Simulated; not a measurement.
BeS in space group C2/c (No. 15; Be on 4c, S on 4e) at seven volumes, plane-wave PAW PBE, shape and atoms relaxed at each. One row is withheld.

```tsv
V (Å³/atom)	P (GPa)
11.359	11.16
11.733	6.62
12.108	?
12.482	0.01
12.857	-2.17
13.231	-3.91
13.606	-5.26
```

Question: Fit the shown pressures and predict the withheld one.

Answer: P = (3/2)B₀(x^(7/2) − x^(5/2))[1 + (3/4)(B′ − 4)(x − 1)] with x = (V₀/V)^(2/3). Least squares on the six rows gives V₀ = 12.491 Å³/atom, B₀ = 84.1 GPa, B′ = 7.20. At V = 12.108, x = 1.0210 and P = 2.93 GPa. The run itself gave 2.75 GPa. A single smooth curve is only approximate here, because the structure changes along it: the S coordinate along b is about 0.25 at the two smallest volumes, where the cell is close to rocksalt, with six S around each Be, and moves to 0.33 at the largest. B₀ and B′ are thus fit parameters across this change, not constants of one fixed arrangement.

A made-up cell: these elements were put on the sites of a structure type; neither database checked (COD, Materials Project) lists it. COD files the formula under space group No. 216, so this cell is another polymorph or a model. Its standing as an ambient phase is unchecked. The PBE relaxation kept at least the symmetry of its start; its stability against distortions is not shown here.

Potentials: the later of the program's two PAW sets.
